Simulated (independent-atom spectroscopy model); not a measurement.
**X-ray fluorescence of Li₂MgBr₄**

Material: Li₂MgBr₄, density 3.621 g/cm³ (from a DFT-relaxed cell). Simulated primary fluorescence of a thick homogeneous sample (Sherman equation, xraylib cascade cross sections); no secondary enhancement or detector response. Only a fixed set of main lines is modelled (Kα, Kβ; from Sc Lℓ, Lη, Lα, Lβ1-4,6,15, Lγ1-3; from Gd Mα and Mβ, which are rough), and Siegbahn partners within 80 eV are merged at their weighted mean. Lines under 1 keV or 0.3 % are left out.

Input settings:

```yaml
task: "xrf"
elements: ["Li", "Mg", "Br"]
counts: [2, 1, 4]
density: 3.621   # g/cm^3
photon_energy: 15.0   # keV
incidence_angle: 90   # deg
take_off_angle: 30   # deg
```

Conditions: 15 keV photons, incidence 90°, take-off 30° from the surface.

| energy (keV) | assignment | relative intensity | depth (μm) |
| --- | --- | --- | --- |
| 11.908 | Br Kα1,2 | 100.0 | 18 |
| 13.290 | Br Kβ1,3 | 16.8 | 19 |
| 13.469 | Br Kβ2 | 1.3 | 20 |

The depth is the 1/e sampling depth of each line in this geometry.

No peak is listed for Li, Mg: its lines are not excited, lie outside the range or fall under the cut.
